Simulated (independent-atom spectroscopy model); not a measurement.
Model calculation of the angle-resolved photoelectron peak ratio of a uniform film on a substrate, with effective attenuation lengths from TPP-2M inelastic mean free paths (nominal band gaps) corrected for elastic scattering by the single-scattering albedo, Dirac-Hartree-Slater cross sections, magic-angle geometry in the dipole approximation. Angles are from the surface normal. Film ZnO (5.22 g/cm³) on MgO (3.58 g/cm³), photon energy 1486.7 eV, peaks Zn 2p3/2 (film) and Mg 1s (substrate).

Attenuation lengths: 0.907 nm for the film peak in the film, 0.497 nm for the substrate peak in the film and 0.545 nm in the substrate.

Problem. The model is R = R∞·[1 − exp(−d/(L_f cos θ))]/exp(−d/(L_s cos θ)), with L_f and L_s the lengths of the film and substrate peaks in the film, and R∞ = 1.987 the ratio of the two bulk signals. How thick is the film?

```tsv
emission angle (°)	film/substrate ratio
0	32.8
10	34.6
20	40.8
30	55.1
40	90.2
45	128
50	200
```

Solution. d = 1.5 nm. At normal emission 1 − exp(−d/L_f) = 0.809 and exp(−d/L_s) = 0.0490, which gives R ≈ 32.8.
